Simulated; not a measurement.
Unnamed-code input:

Unnamed-code input:
```yaml
crystal:
  lattice:
    - [4.9147340861, 0.0, 0.0]
    - [0.0, 4.9147340861, 0.0]
    - [0.0, 0.0, 4.9147340861]
  atoms:
    - { symbol: Al, position: [0.5, 0.5, 0.5] }
    - { symbol: Si, position: [0.0, 0.0, 0.0] }
    - { symbol: Mo, position: [0.0, 0.5, 0.7518641839] }
    - { symbol: Mo, position: [0.0, 0.5, 0.2481358161] }
    - { symbol: Mo, position: [0.7518641839, 0.0, 0.5] }
    - { symbol: Mo, position: [0.2481358161, 0.0, 0.5] }
    - { symbol: Mo, position: [0.5, 0.7518641839, 0.0] }
    - { symbol: Mo, position: [0.5, 0.2481358161, 0.0] }
kpoints:
  mp_grid: { grid: [8, 8, 8] }
hamiltonian:
  xc: r2scan
  pseudopotentials: { kind: paw }
scf:
  occupations: { method: gaussian, width: 0.05 }
relax:
  f_tol: 0.01
  max_steps: 60
  cell: { stress_tol: 0.015 }
output: { eigenvalues: true }
```

Output (shortened):

```
Relaxation: its limit of steps is 60 (relax.max_steps)
Pseudopotentials: kind: paw
Pseudopotential: Al, paw, valence charge 3
Pseudopotential: Si, paw, valence charge 4
Pseudopotential: Mo, paw, valence charge 14
Functional definition: r2SCAN
Crystal: 8 atoms, lattice volume = 118.713 Å³
Basis set: ecut = 500 eV, 2969 PW (Γ), exchange–correlation on 144×144×144 points (64 copies of the dense FFT grid, shifted against one another)
Bands: 55, of which v1, the nominal top of the filled ones, is band 46 counted from 1 (45 counted from 0)
Symmetry: 24 space group operations
Space group: Pm-3 (ITA 200), of the structure as read, at distance tolerance 4.9e-5 Å
k-points: 45 of 512
PAW frozen core: Al, regenerated for the run's functional
PAW frozen core: Si, regenerated for the run's functional
PAW frozen core: Mo, regenerated for the run's functional
Initial wavefunctions: pseudopotential atomic-orbital guess
Eigensolver: davidson
Functional: x = r2scan, c = r2scan; τ floored in thin density (d = 2e-4 eV/Å³)
all-band conjugate gradients solve this SCF's bands
SCF 1 converged in 6 iterations: F = -30987.455853 eV  dr2 = 8.05e-8
relax step   1: F+E_penalty+E_count = -30987.45585294 eV  Δ(F+E_penalty+E_count) = +0.000e0 eV  max|allowed force component| = 1.986e-2 eV/Å  Δτ_max = 0.0000 Å  P = -0.038 GPa  Ω = 118.713 Å³  (6 SCF iters, dr2 threshold 1.00e-7 eV, accepted)
density extrapolation: transplant  |δρ|_rms = 6.274e-2 e/Å³  SAD shift = 1.477e-3 e/Å³
Crystal: 8 atoms, lattice volume = 118.677 Å³
Initial density: handed on by an earlier stage of this run
Initial wavefunctions: those handed on with the density
SCF 2 converged in 5 iterations: F = -30987.455912 eV  dr2 = 1.74e-9
relax step   2: F+E_penalty+E_count = -30987.45591240 eV  Δ(F+E_penalty+E_count) = -5.947e-5 eV  max|allowed force component| = 3.820e-3 eV/Å  Δτ_max = 0.0006 Å  P = +0.042 GPa  Ω = 118.677 Å³  energy of the carried Pulay correction = +1.494e-5 eV  (5 SCF …
density extrapolation: transplant  |δρ|_rms = 6.275e-2 e/Å³  SAD shift = 6.316e-4 e/Å³
Crystal: 8 atoms, lattice volume = 118.713 Å³
SCF 3 converged in 5 iterations: F = -30987.455900 eV  dr2 = 3.31e-10
relax step   3: F+E_penalty+E_count = -30987.45589984 eV  Δ(F+E_penalty+E_count) = +1.256e-5 eV  max|allowed force component| = 1.949e-3 eV/Å  Δτ_max = 0.0002 Å  P = -0.033 GPa  Ω = 118.713 Å³  energy of the carried Pulay correction = +1.233e-7 eV  (5 SCF …
density extrapolation: transplant  |δρ|_rms = 6.274e-2 e/Å³  SAD shift = 2.813e-4 e/Å³
Crystal: 8 atoms, lattice volume = 118.696 Å³
SCF 4 converged in 4 iterations: F = -30987.455909 eV  dr2 = 1.86e-9
relax step   4: F+E_penalty+E_count = -30987.45590893 eV  Δ(F+E_penalty+E_count) = -9.087e-6 eV  max|allowed force component| = 5.370e-4 eV/Å  Δτ_max = 0.0001 Å  P = +0.002 GPa  Ω = 118.696 Å³  energy of the carried Pulay correction = +7.084e-6 eV  (4 SCF …
Crystal: 8 atoms, lattice volume = 118.696 Å³
Initial wavefunctions: pseudopotential atomic-orbital guess (no wavefunctions were taken with the density)
SCF 5 converged in 5 iterations: F = -30987.455909 eV  dr2 = 5.61e-13
relax step   5: F+E_penalty+E_count = -30987.45590893 eV  Δ(F+E_penalty+E_count) = -7.603e-10 eV  max|allowed force component| = 5.521e-4 eV/Å  Δτ_max = 0.0000 Å  P = +0.002 GPa  Ω = 118.696 Å³  stress off target by 1.82e-3 GPa  SCF on the basis re-selected …
SCF converged after 5 iterations
Stability not checked: this state was not tested for a lower state beside it, because too few of the mixer's solves of this state at the end of the SCF gave a …
Free energy (F): -30987.455909 eV
Harris-Foulkes:  -30987.455909 eV  (|F-HF|=1.09e-11)
Internal energy: -30987.449266 eV  (E = F + TS)
E sigma→0 (E₀):  -30987.452587 eV
Entropy (-TS):   -0.006643 eV (-0.830 meV/atom)
Fermi energy:    18.971620 eV
--- Per-component energies (eV) ---
  E_band       = -482.073368
  E_kinetic    = 2717.609747
  E_local      = -5667.351846  (includes V_loc(G=0)·N_el)
  E_nonlocal   = 890.540428
  E_hartree    = 1986.767005
  E_xc         = -1164.272269
  E_vxc        = -1626.498020  (∫ρ·V_xc dr)
  E_paw        = -20297.974058  (= ΣΔE_a)
  E_vpaw       = -875.725481  (= ΣTr[D̂ρ^β])
  E_aug_tail   = 0.000011  (compensation charges beyond the density's cutoff)
  E_vtau       = 105.817819  (kinetic-family band-sum trace: ∫τ·v_τ [+ j·A + Jᵃ·Aᵃ] dr)
  E_ewald      = -9451.304519
  E_core_change = -1.463763  (= ΣΔE_core)
  E_smearing   = -0.006643  (= −TS)
  E_closure    = 0.000000  (closes the sum)
  Σ components = -30987.455909   (vs F -30987.455909, Δ=0.00e0)
--- Forces (eV/Å), atoms counted from 1 ---
  atom   1  Al     0.00000000     0.00000000     0.00000000
  atom   2  Si     0.00000000     0.00000000     0.00000000
  atom   3  Mo     0.00000000     0.00000000     0.00055213
  atom   4  Mo     0.00000000     0.00000000    -0.00055213
  atom   5  Mo     0.00055213     0.00000000     0.00000000
  atom   6  Mo    -0.00055213     0.00000000     0.00000000
  atom   7  Mo     0.00000000     0.00055213     0.00000000
  atom   8  Mo     0.00000000    -0.00055213     0.00000000
  max |Σ_I F_I| component: 9.22e-18 eV/Å
--- Stress (GPa, compression-positive) ---
        0.001817       0.000000       0.000000
        0.000000       0.001817       0.000000
        0.000000       0.000000       0.001817
  P = ⅓ Tr σ = 0.0018 GPa (0.018 kbar)
  The stress holds the Pulay correction. Without it, at fixed plane waves, as pw.x and ABINIT print it: P = -0.0633 GPa
  The stress includes an estimate of the error left by incomplete SCF convergence (largest component  0.0000 GPa …
--- Band table (eV; the first three rows and the last of 45) ---
  k-point 0: bands = ["-44.1198", "-44.0002", "-44.0002", "-43.6594", "-43.6594", "-43.6594", "-18.6428", "-18.6428", "-18.4338", "-17.6041", "-17.6041", "-17.6041", "-17.1006", "-17.1006", "-17.1006", "-17.0678", "-17.0678", "-17.0678", "-16.9372", …
  k-point 1: bands = ["-44.1124", "-44.0037", "-43.9907", "-43.6739", "-43.6594", "-43.6594", "-18.6398", "-18.5995", "-18.4039", "-17.6030", "-17.5999", "-17.5807", "-17.1404", "-17.1270", "-17.0949", "-17.0867", "-17.0339", "-17.0272", "-16.9460", …
  k-point 2: bands = ["-44.0937", "-44.0136", "-43.9610", "-43.7147", "-43.6594", "-43.6594", "-18.6306", "-18.5628", "-18.2269", "-17.6011", "-17.5898", "-17.5164", "-17.1824", "-17.1490", "-17.1407", "-17.0787", "-16.9913", "-16.9901", "-16.9688", …
  k-point 44: bands = ["-43.8692", "-43.8692", "-43.8692", "-43.8372", "-43.8372", "-43.8372", "-17.5822", "-17.5822", "-17.5822", "-17.5425", "-17.4706", "-17.4561", "-17.4561", "-17.4561", "-17.1250", "-17.1250", "-17.1250", "-17.0804", "-17.0804", …
  band table: 55 of 55 bands, residual norms ≤ 1.0e-3 eV
--- Relaxed structure (4 steps of the walk, 4 accepted, 1 SCFs on fresh bases) ---
  F+E_penalty+E_count = -30987.45590893 eV   max|allowed force component| = 5.521e-4 eV/Å   (the final SCF, on the basis selected at the relaxed cell)
to start a new deck from the relaxed geometry:
  cell:  # Å, volume = 118.6961 Å³
    - [4.91449344873827, 0.0, 0.0]
    - [0.0, 4.91449344873827, 0.0]
    - [0.0, 0.0, 4.91449344873827]
  atoms:
    - { symbol: Al, position: [0.5, 0.5, 0.5] }
    - { symbol: Si, position: [0.0, 0.0, 0.0] }
    - { symbol: Mo, position: [0.0, 0.5, 0.7520205970328181] }
    - { symbol: Mo, position: [0.0, 0.5, 0.2479794029671819] }
    - { symbol: Mo, position: [0.7520205970328181, 0.0, 0.5] }
    - { symbol: Mo, position: [0.2479794029671819, 0.0, 0.5] }
    - { symbol: Mo, position: [0.5, 0.7520205970328181, 0.0] }
    - { symbol: Mo, position: [0.5, 0.2479794029671819, 0.0] }
```

Cost: about 3 core-minutes (a rough figure) on shared cores.

The first step of the workflow began from a Materials Project structure, measured or hypothetical; the Crystallography Open Database copy checked does not list it. With Al and Si taken as one species the cell has the higher symmetry Pm-3n, so it may be an ordered model of a mixed-site phase. Its standing as an ambient phase is unchecked. The cell was relaxed with r²SCAN under the symmetry of its start; whether a distortion lowers the energy is not shown. No spin polarisation was allowed. Scalar-relativistic: spin–orbit coupling is off unless named, which matters more the heavier the elements.

Potentials: the later of the program's two PAW sets.

The unnamed code is a plane-wave DFT program.
